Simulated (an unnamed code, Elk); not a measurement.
## Do Elk and the unnamed code agree on CdPd (P4/mmm)?

```xyz
2
Lattice="3.0276 0.0000 0.0000 0.0000 3.0276 0.0000 0.0000 0.0000 3.6310" Properties=species:S:1:pos:R:3 pbc="T T T"
Cd    0.0000    0.0000    0.0000
Pd    1.5138    1.5138    1.8155
```

Cell and positions are as listed in the database, not relaxed. Both programs use PBEsol, scalar-relativistic bands, a 10×10×8 mesh for the density and a 16×16×12 mesh for the levels. Elk 11.2.3 with local patches: APW+lo, RKmax 7.5, extra and conduction local orbitals on the fine mesh. The unnamed code: LAPW with a basis error target of 1 meV/atom.

Q: How do the interband spectra along x compare, as means of ε₂ over windows of 3 eV (independent particles; Gaussian lines of σ = 0.15 eV in the unnamed code, Lorentzian lines of half width 0.11 eV in Elk)?

A: 

```json
{"window (eV)": "3 to 6", "Elk": "6.53", "unnamed code": "6.59", "unnamed code/Elk": "1.01"}
{"window (eV)": "6 to 9", "Elk": "3.60", "unnamed code": "3.59", "unnamed code/Elk": "1.00"}
{"window (eV)": "9 to 12", "Elk": "2.15", "unnamed code": "2.12", "unnamed code/Elk": "0.99"}
{"window (eV)": "12 to 15", "Elk": "1.81", "unnamed code": "1.81", "unnamed code/Elk": "1.00"}
{"window (eV)": "15 to 18", "Elk": "1.70", "unnamed code": "1.73", "unnamed code/Elk": "1.01"}
{"window (eV)": "18 to 21", "Elk": "1.29", "unnamed code": "1.29", "unnamed code/Elk": "1.00"}
{"window (eV)": "21 to 24", "Elk": "1.21", "unnamed code": "1.22", "unnamed code/Elk": "1.01"}
{"window (eV)": "24 to 27", "Elk": "1.11", "unnamed code": "1.12", "unnamed code/Elk": "1.01"}
```

Lorentzian tails move some weight between windows, most of all next to a gap or a strong peak.

Q: And the Drude plasma energy along x?

A: Elk's sum at the mesh points (smearing 0.11 eV) gives 6.18 eV, the unnamed code's at the mesh points (smearing 0.027 eV) 7.47 eV, and a sum over the unnamed code's slopes with each state quadratic over its cell 5.94 eV. Sums at mesh points hang on mesh and smearing, so their spread is mostly sampling and not basis.

Caveats: filled d bands lie too high at this level, so their transitions start too early; these sums move with the mesh, by several per cent and more for small sheets.

Wall times with 2 atoms in the input: PBEsol band structure in the unnamed code, 8.9 min on one thread of Arm Neoverse N1. The hosts were shared with other jobs. The unnamed code was a development build.
